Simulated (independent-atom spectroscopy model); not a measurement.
# X-ray reflectivity of BaTiO₃ / MgO

Model calculation of the specular X-ray reflectivity by Parratt recursion with Névot-Croce roughness and Henke factors; no beam divergence or background; θ is the grazing angle of incidence, not 2θ. Photon energy 10000 eV; layers from the top.

| layer | density (g/cm³) | thickness (nm) | roughness of its top (nm) |
| --- | --- | --- | --- |
| BaTiO₃ | 5.57 | 6 | 0.18 |
| MgO | 3.58 | substrate | 0.2 |

(θ (°), log₁₀ R): (0.100, -0.03), (0.150, -0.05), (0.200, -0.08), (0.250, -0.61), (0.300, -0.95), (0.350, -1.24), (0.400, -1.52), (0.450, -1.81), (0.500, -2.12), (0.550, -2.45), (0.600, -2.78), (0.650, -3.03), (0.700, -3.13), (0.750, -3.13), (0.800, -3.11), (0.850, -3.12), (0.900, -3.17), (0.950, -3.26), (1.000, -3.39), (1.050, -3.55), (1.100, -3.75), (1.150, -3.97), (1.200, -4.17), (1.250, -4.25), (1.300, -4.23), (1.350, -4.16), (1.400, -4.12), (1.450, -4.11), (1.500, -4.14), (1.550, -4.21), (1.600, -4.32), (1.650, -4.47), (1.700, -4.65), (1.750, -4.83), (1.800, -4.97), (1.850, -4.99), (1.900, -4.94), (1.950, -4.86), (2.000, -4.81), (2.050, -4.80), (2.100, -4.83), (2.150, -4.89), (2.200, -5.00), (2.250, -5.14), (2.300, -5.31), (2.350, -5.48), (2.400, -5.58), (2.450, -5.57), (2.500, -5.50), (2.550, -5.42)

The reflectivity stays below one half from 0.25° on. Away from its ends the grid shows 4 minima deeper than 0.02 in log₁₀ R, and log₁₀ R is -5.4 at 2.55°.
